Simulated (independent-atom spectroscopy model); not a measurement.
**Electron backscattering and penetration of LaInAu**

Material: LaInAu, density 10.068 g/cm³ (from a cell in the Crystallography Open Database). Monte Carlo simulation with 6000 electron tracks, free-atom Dirac elastic cross sections and the Joy-Luo stopping power; no straggling, secondaries or channelling.

Beam tilt 0° from the normal.

```
beam (keV)  backscatter coefficient  mean exit energy / beam energy  depth holding 99 % of tracks (nm)  median deposition depth (nm)  radius holding 90 % of exits (nm)
        10                     0.43                            0.75                                330                            97                                170
        15                     0.45                            0.75                                620                           180                                320
        20                     0.44                            0.76                                990                           280                                500
```

Run: 1.1 s of CPU time on 1 thread of Intel(R) Xeon(R) Processor @ 2.60GHz (shared host), peak memory 0.87 GiB.
